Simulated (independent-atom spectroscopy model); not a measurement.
X-ray reflectivity of CoSi₂ / CaF₂ / LiNbO₃ / SrTiO₃ / GaN

Simulated: specular X-ray reflectivity by Parratt recursion with Névot-Croce roughness and Henke factors; no beam divergence or background; θ is the grazing angle of incidence, not 2θ. Photon energy 8047.8 eV; layers from the top.

```
 layer  density (g/cm³)  thickness (nm)  roughness of its top (nm)
 CoSi₂             4.48            10.4                       0.97
  CaF₂             2.84            28.5                       0.31
LiNbO₃             4.07            40.4                       0.81
SrTiO₃             4.36            14.4                       0.73
   GaN             6.15       substrate                        0.8
```

(θ (°), log₁₀ R): (0.060, -0.01), (0.070, -0.02), (0.080, -0.02), (0.090, -0.02), (0.100, -0.03), (0.110, -0.03), (0.120, -0.03), (0.130, -0.04), (0.140, -0.04), (0.150, -0.04), (0.160, -0.05), (0.170, -0.05), (0.180, -0.06), (0.190, -0.06), (0.200, -0.07), (0.210, -0.08), (0.220, -0.09), (0.230, -0.10), (0.240, -0.13), (0.250, -0.19), (0.260, -0.48), (0.270, -0.20), (0.280, -0.25), (0.290, -0.46), (0.300, -0.79), (0.310, -0.46), (0.320, -0.90), (0.330, -0.42), (0.340, -0.71), (0.350, -0.85), (0.360, -0.73), (0.370, -1.11), (0.380, -1.42), (0.390, -1.12), (0.400, -1.27), (0.410, -1.63), (0.420, -1.36), (0.430, -1.27), (0.440, -1.56), (0.450, -2.07), (0.460, -1.96), (0.470, -1.98), (0.480, -2.59), (0.490, -2.80), (0.500, -2.19), (0.510, -2.21), (0.520, -2.60), (0.530, -2.60), (0.540, -2.39), (0.550, -2.60)

The reflectivity stays below one half from 0.29° on. Away from its ends the grid shows 9 minima deeper than 0.02 in log₁₀ R, and log₁₀ R is -2.6 at 0.55°.
